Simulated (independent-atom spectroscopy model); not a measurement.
# X-ray reflectivity of Hf / Ta / Be / SrTiO₃

Simulated: specular X-ray reflectivity by Parratt recursion with Névot-Croce roughness and Henke factors; no beam divergence or background; θ is the grazing angle of incidence, not 2θ. Photon energy 6930.3 eV; layers from the top.

```
 layer  density (g/cm³)  thickness (nm)  roughness of its top (nm)
    Hf            13.28            4.03                       0.84
    Ta            14.36            46.9                       0.55
    Be             1.66             1.9                       0.63
SrTiO₃             5.12       substrate                       0.63
```

```tsv
θ (°)	log₁₀ R
0.07	-0.01
0.09	-0.02
0.11	-0.02
0.13	-0.02
0.15	-0.03
0.17	-0.03
0.19	-0.03
0.21	-0.04
0.23	-0.04
0.25	-0.05
0.27	-0.05
0.29	-0.06
0.31	-0.06
0.33	-0.07
0.35	-0.08
0.37	-0.09
0.39	-0.10
0.41	-0.11
0.43	-0.12
0.45	-0.13
0.47	-0.15
0.49	-0.18
0.51	-0.22
0.53	-0.28
0.55	-0.40
0.57	-0.58
0.59	-0.79
0.61	-0.94
0.63	-1.15
0.65	-1.22
0.67	-1.36
0.69	-1.60
0.71	-1.52
0.73	-1.64
0.75	-2.00
0.77	-1.84
0.79	-1.78
0.81	-2.15
0.83	-2.34
0.85	-1.99
```

The reflectivity stays below one half from 0.55° on. Away from its ends the grid shows 3 minima deeper than 0.02 in log₁₀ R, and log₁₀ R is -2.0 at 0.85°.
